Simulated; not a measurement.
**Settings compared: GdNi$_{4}$Bi$_{2}$Cl**

Launch command:

```bash
dft run input.yaml --threads 1 --pin off --max-ram 2560MiB --backend cpu --events-out ev --progress --plain --runs-dir out
```

input.yaml:

```yaml
crystal:
  lattice:
    - [4.00334958, 0.0, 0.0]
    - [0.0, 4.00334958, 0.0]
    - [0.0, 0.0, 9.21561644]
  atoms:
    - { symbol: Bi, position: [0.5, 0.5, 0.7176] }
    - { symbol: Bi, position: [0.5, 0.5, 0.2824] }
    - { symbol: Ni, position: [0.5, 0.0, 0.843] }
    - { symbol: Ni, position: [0.0, 0.5, 0.843] }
    - { symbol: Ni, position: [0.5, 0.0, 0.157] }
    - { symbol: Ni, position: [0.0, 0.5, 0.157] }
    - { symbol: Cl, position: [0.0, 0.0, 0.5] }
    - { symbol: Gd, position: [0.0, 0.0, 0.0], spin: 6.9 }
kpoints:
  mp_grid: { grid: [5, 5, 2], shift: [0, 0, 0] }
magnetization:
  spin_polarized: true
scf:
  occupations: { method: fermi_dirac }
hamiltonian:
  pseudopotentials: { kind: paw }
  xc: pbe
  hubbard:
    projectors: all-electron-ortho-atomic
    sites:
      - { species: Gd, l: f, u: 7.97, j: 0.8 }
      - { species: Ni, l: d, u: 3.37, j: 0.9 }
basis:
  ecutwfc: 420
output:
  forces: true
  stress: true
  eigenvalues: true
```

Origin of the cell: a known structure type with other elements, at an estimated volume, so it need not be a known compound.

The smearing width isn't typed, so it takes its default of 0.1 eV.

Output of this run (shortened):

```
SCF iter   1: F=—  HF=-58629.056679 eV  Δρ=3.00e-1  dr2=1.18e3  dr2_m=8.49e0  M=3.156 μB ∫|m|=3.162 μB  defer=40
SCF iter   2: F=—  HF=-58614.808900 eV  Δρ=3.57e-1  dr2=5.47e2  dr2_m=8.57e0  M=1.841 μB ∫|m|=1.930 μB  defer=150
SCF iter   3: F=—  HF=-58581.318877 eV  Δρ=3.31e-1  dr2=1.08e3  dr2_m=8.04e0  M=0.512 μB ∫|m|=0.765 μB  defer=81
SCF iter   4: F=—  HF=-58556.095205 eV  Δρ=2.28e-1  dr2=8.75e1  dr2_m=1.83e1  M=5.224 μB ∫|m|=5.379 μB  defer=111
SCF iter   5: F=—  HF=-58548.528004 eV  Δρ=9.91e-2  dr2=1.83e1  dr2_m=9.79e0  M=7.180 μB ∫|m|=7.238 μB  defer=164
[… 11 lines left out …]
SCF iter  17: F=—  HF=-58553.633355 eV  Δρ=3.34e-4  dr2=5.60e-4  dr2_m=5.36e-7  M=7.140 μB ∫|m|=7.360 μB  defer=173
SCF iter  18: F=—  HF=-58553.633289 eV  Δρ=3.42e-5  dr2=1.27e-5  dr2_m=3.62e-8  M=7.139 μB ∫|m|=7.360 μB  defer=173
SCF iter  19: F=—  HF=-58553.633316 eV  Δρ=9.93e-6  dr2=1.55e-6  dr2_m=2.88e-9  M=7.139 μB ∫|m|=7.360 μB  defer=173
SCF iter  20: F=—  HF=-58553.633316 eV  Δρ=1.05e-5  dr2=5.09e-7  dr2_m=7.66e-10  M=7.139 μB ∫|m|=7.360 μB  defer=173
SCF iter  21: F=-58553.633316 eV  HF=-58553.633316 eV  Δρ=1.76e-6  dr2=1.63e-8  dr2_m=2.71e-10  M=7.139 μB ∫|m|=7.360 μB
SCF 1 converged in 21 iterations: F = -58553.633316 eV  dr2 = 1.63e-8
SCF converged after 21 iterations
Magnetization: 7.1386 μB (67.0693 up, 59.9307 down)
Absolute magnetization: 7.3600 μB (∫|ρ↑−ρ↓|, with the PAW one-centre terms)
Spin contamination: 0.2384 ħ² per cell (⟨S²⟩ above its minimum at these occupations)
Per-site moments (μB) at R_I (Å): [(-8.162e-5, 0.953420), (-8.162e-5, 0.953420), (-0.016992, 0.953420), (-0.016992, 0.953420), (-0.016992, 0.953420), (-0.016992, 0.953420), (0.001200, 1.431007), (6.949512, 1.018807)]
Free energy (F): -58553.633316 eV
Harris-Foulkes:  -58553.633316 eV  (|F-HF|=3.00e-9)
Internal energy: -58553.462531 eV  (E = F + TS)
E sigma→0 (E₀):  -58553.547924 eV
Entropy (-TS):   -0.170785 eV (-21.348 meV/atom)
Fermi energy:    13.136207 eV
--- Per-component energies (eV) ---
  E_band       = -1585.952262
  E_kinetic    = 2355.865534
  E_local      = -31186.560628  (includes V_loc(G=0)·N_el)
  E_nonlocal   = 4025.896692
  E_hartree    = 13621.941464
  E_xc         = -991.262747
  E_vxc        = -1113.457059  (∫ρ·V_xc dr)
  E_hubbard    = 4.447755  (on-site DFT+U / exact-exchange correction)
  E_vhub       = -61.074707  (the Hubbard potential's part of the band-sum identity)
  E_paw        = -34996.285995  (= ΣΔE_a)
  E_vpaw       = -2850.504199  (= ΣTr[D̂ρ^β])
  E_aug_tail   = 0.001117  (compensation charges beyond the density's cutoff)
  E_ewald      = -11387.505724
  E_smearing   = -0.170785  (= −TS)
[… 13 lines left out …]
  atom   5  Ni     0.000000     0.000000    -1.112823
  atom   6  Ni     0.000000     0.000000    -1.112823
  atom   7  Cl     0.000000     0.000000     0.000000
  atom   8  Gd     0.000000     0.000000     0.000000
  max |Σ_I F_I| component: 2.22e-16 eV/Å
--- Stress (GPa, compression-positive) ---
       30.737455       0.000000       0.000000
        0.000000      30.737455       0.000000
        0.000000       0.000000      27.563744
  P = ⅓ Tr σ = 29.6796 GPa (296.796 kbar)
Occupation matrices written to <dir>
```

The same input was run again with these changes:

1. `scf.lower_state_search` default → "off"; `hamiltonian.hubbard` { projectors: all-electron-ortho-atomic, sites: [{ species: Gd, l: f, u: 7.97, j: 0.8 }, { species: Ni, l: d, u: 3.37, j: 0.9 }] } → { sites: [{ species: Gd, l: f, u_eff: 4.0 }], double_counting: amf }; `hamiltonian.dispersion` default → d4
2. `scf.mixing.algorithm` default → broyden; `scf.mixing.beta` default → 0.05; `scf.mixing.ndim` default → 16; `hamiltonian.dispersion` default → d3bj; `crystal.symmetry` default → { detect: false }
3. `scf.occupations.method` fermi_dirac → methfessel_paxton; `scf.occupations.width` default → 0.01
4. `scf.mixing.algorithm` default → broyden; `scf.mixing.beta` default → 0.7; `crystal.symmetry` default → { detect: false }

```tsv
run	end	SCF iterations	P (GPa)	max force component (eV/Å)	moment (μB)	ΔE(σ→0) (meV/atom)
base	converged	21	29.68	5.958	7.14	0
1	converged	39	25.65	6.066	7.07	–
2	converged	49	25.74	5.928	7.14	–
3	converged	19	29.56	5.897	7.65	1.72
4	cut by time	79	–	–	–	–
```

Energies are compared only where functional, datasets, charge and starting cell are the same.

Caveats of the base run: no spin-orbit coupling, though heavy elements are present; one start, so the magnetic state may not be the lowest; the given cell is far from equilibrium, with atoms too close or a volume far off; the k mesh is coarse if the cell is a metal.

The base run took 58 s of wall time on 1 CPU thread(s) of a shared host, from the program's own first density.
